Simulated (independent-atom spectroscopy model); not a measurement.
**X-ray reflectivity of HfO₂ / Nb / SiO₂ / SiC**

Model calculation of the specular X-ray reflectivity by Parratt recursion with Névot-Croce roughness and Henke factors; no beam divergence or background; θ is the grazing angle of incidence, not 2θ. Photon energy 8047.8 eV; layers from the top.

| layer | density (g/cm³) | thickness (nm) | roughness of its top (nm) |
| --- | --- | --- | --- |
| HfO₂ | 9.48 | 17.1 | 0.34 |
| Nb | 7.35 | 2.27 | 0.62 |
| SiO₂ | 2.07 | 46.5 | 0.21 |
| SiC | 3.21 | substrate | 0.58 |

```
θ (°)  log₁₀ R
 0.06    -0.01
 0.07    -0.01
 0.08    -0.01
 0.09    -0.01
  0.1    -0.01
 0.11    -0.02
 0.12    -0.02
 0.13    -0.02
 0.14    -0.02
 0.15    -0.02
 0.16    -0.03
 0.17    -0.03
 0.18    -0.03
 0.19    -0.03
  0.2    -0.03
 0.21    -0.04
 0.22    -0.04
 0.23    -0.04
 0.24    -0.04
 0.25    -0.05
 0.26    -0.05
 0.27    -0.05
 0.28    -0.06
 0.29    -0.06
  0.3    -0.07
 0.31    -0.07
 0.32    -0.08
 0.33    -0.09
 0.34    -0.10
 0.35    -0.11
 0.36    -0.13
 0.37    -0.15
 0.38    -0.18
 0.39    -0.22
  0.4    -0.28
 0.41    -0.38
 0.42    -0.53
 0.43    -0.71
 0.44    -0.94
 0.45    -1.25
 0.46    -1.53
 0.47    -1.40
 0.48    -1.17
 0.49    -1.06
  0.5    -1.04
 0.51    -1.07
 0.52    -1.10
 0.53    -1.12
 0.54    -1.15
 0.55    -1.23
```

The reflectivity stays below one half from 0.41° on. Away from its ends the grid shows 1 minimum deeper than 0.02 in log₁₀ R, and log₁₀ R is -1.2 at 0.55°.
